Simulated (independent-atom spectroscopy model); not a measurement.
Calculated by the mixture rule from the Elam, Ravel and Sieber tables (narrow beam). Densities come from database cells, mostly DFT-relaxed, and some compounds are hypothetical. Photon energy 5 keV.

Problem. Which material comes closest to a target of 440 for μ/ρ (cm²/g)?
A. Ba₂TbSbO₆ (7.166 g/cm³)
B. CeB₄Rh₄ (9.19 g/cm³)
C. TbB₂C₂ (6.602 g/cm³)
D. Dy₃CuSnS₇ (5.757 g/cm³)
E. Sn₄P₂O₉ (4.311 g/cm³)

Solution. D. The values are TbB₂C₂ 301.4; Ba₂TbSbO₆ 367.9; Dy₃CuSnS₇ 431.0; CeB₄Rh₄ 520.9; Sn₄P₂O₉ 626.9.
